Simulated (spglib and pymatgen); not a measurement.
Total pair distribution g(r) of the ideal crystal, all pairs weighted alike, broadened by a Gaussian of σ = 0.08 Å:

```csv
r (Å),g(r)
2.6,0.00
2.7,0.02
2.8,0.68
2.9,4.74
3.0,6.92
3.1,2.12
3.2,0.19
3.3,0.98
3.4,3.71
3.5,2.96
3.6,0.50
3.7,0.02
3.8,0.00
3.9,0.00
4.0,0.00
4.1,0.00
4.2,0.00
4.3,0.00
4.4,0.00
4.5,0.00
4.6,0.02
4.7,0.54
4.8,3.06
4.9,3.64
5.0,0.91
5.1,0.05
5.2,0.00
5.3,0.00
5.4,0.00
5.5,0.25
5.6,2.68
5.7,5.97
5.8,3.06
5.9,1.71
6.0,1.56
```

Q: Pick the candidate that matches the pair distribution.
A) Li, R-3m, hexagonal axes (No. 166), a = b = 3.0787 Å, c = 22.3694 Å, α = β = 90.00°, γ = 120.00°
B) Li, P6₃/mmc (No. 194), a = b = 3.0148 Å, c = 5.1083 Å, α = β = 90.00°, γ = 120.00°
C) Li, Fm-3m (No. 225), a = b = c = 4.3337 Å, α = β = γ = 90.00°
D) Li, Im-3m (No. 229), a = b = c = 3.4393 Å, α = β = γ = 90.00°

A: D, Li, Im-3m (No. 229), a = b = c = 3.4393 Å, α = β = γ = 90.00°

Other candidates: Li, DFT-relaxed, Materials Project mp-51; Li, DFT-relaxed, Materials Project mp-10173; Li, DFT-relaxed, Materials Project mp-1018134.

The structure is the DFT-relaxed one (GGA, GGA+U or r2SCAN) of Materials Project entry mp-135. (spglib and pymatgen; tolerance 0.01 Å.)
